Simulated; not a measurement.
LaSi2 in space group I4_1/amd (No. 141; Si on 8e, La on 4a) under volume change, plane-wave PAW PBE, shape and atoms relaxed at each volume.

```json
[
 {"V (Å³/atom)": "19.800", "E − E(relaxed) (meV/atom)": "50.2", "P (GPa)": "8.93"},
 {"V (Å³/atom)": "20.453", "E − E(relaxed) (meV/atom)": "21.1", "P (GPa)": "5.45"},
 {"V (Å³/atom)": "21.106", "E − E(relaxed) (meV/atom)": "5.0", "P (GPa)": "2.53"},
 {"V (Å³/atom)": "21.759", "E − E(relaxed) (meV/atom)": "0.0", "P (GPa)": "0.01"},
 {"V (Å³/atom)": "22.411", "E − E(relaxed) (meV/atom)": "4.4", "P (GPa)": "-2.11"},
 {"V (Å³/atom)": "23.064", "E − E(relaxed) (meV/atom)": "16.8", "P (GPa)": "-3.94"},
 {"V (Å³/atom)": "23.717", "E − E(relaxed) (meV/atom)": "36.1", "P (GPa)": "-5.50"}
]
```

Problem. What does a third-order Birch–Murnaghan fit give for V₀, B₀ and B′?

Solution. V₀ = 21.76 Å³/atom, B₀ = 76.9 GPa, B′ = 4.3.

The workflow started from an entry of the Crystallography Open Database (COD). Whether it is the stable phase at ambient conditions was not checked. The cell was relaxed with PBE under the symmetry of its start; whether a distortion lowers the energy is not shown. Scalar-relativistic: spin–orbit coupling is off unless named, which matters more the heavier the elements.

Potentials: the later of the program's two PAW sets.
